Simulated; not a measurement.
NiAs-type TaSb

Level of theory: DFT, PBE, scalar-relativistic, no spin polarisation; plane waves to 420 eV with PAW datasets, 10×10×6 k-mesh, Gaussian smearing of 0.05 eV; PAW files: the program's generated set soft_2.

```
CELL_PARAMETERS angstrom
4.24663 0.00000 0.00000
-2.12332 3.67769 0.00000
0.00000 0.00000 5.92135
ATOMIC_POSITIONS crystal
Ta 0.00000 0.00000 0.00000
Ta 0.00000 0.00000 0.50000
Sb 0.33333 0.66667 0.25000
Sb 0.66667 0.33333 0.75000
```

This is a trial structure made by placing the elements on a prototype's sites, so it needn't be the stable form.

The geometry was relaxed with PBE to a residual pressure of 0.0 GPa and stays fixed; the gap of the first row includes a band path, the others are on their meshes. A negative pressure means that the level wants a smaller cell.

| level | k-mesh | gap (eV) | P (GPa) | rough cost (core-min) |
| --- | --- | --- | --- | --- |
| PBE | 10×10×6 | metal | 0.0 | – |

Give the gap and the pressure for HSE06 (6×6×4).

Gap zero (metallic), pressure -3.1 GPa; cost of the order of 2.4 core-minutes.

And under PBE with spin–orbit coupling (10×10×6): gap, pressure?

Gap zero (metallic), pressure 0.1 GPa; cost roughly 100 core-seconds.

Give the gap and the pressure for PBEsol (10×10×6).

Gap zero (metallic), pressure -4.4 GPa; cost about 12 core-seconds.

Give the gap and the pressure for r²SCAN (10×10×6, 500 eV).

Gap zero (metallic), pressure -1.8 GPa; cost about 30 core-seconds.

What do the gap and the pressure become under LDA (10×10×6)?

Gap zero (metallic), pressure -7.0 GPa; cost of the order of 12 core-seconds.

**Reading the ladder.**

The pressures rise from LDA over PBEsol to PBE. The gradient terms favour an uneven density and so weaken the binding; PBEsol's are smaller than PBE's, and LDA has none.

The hybrid's mesh is coarser. The hybrid's pressure is less tightly converged. Pressures are a third of the stress tensor's trace; costs are rough, on shared cores (Arm Neoverse V1).
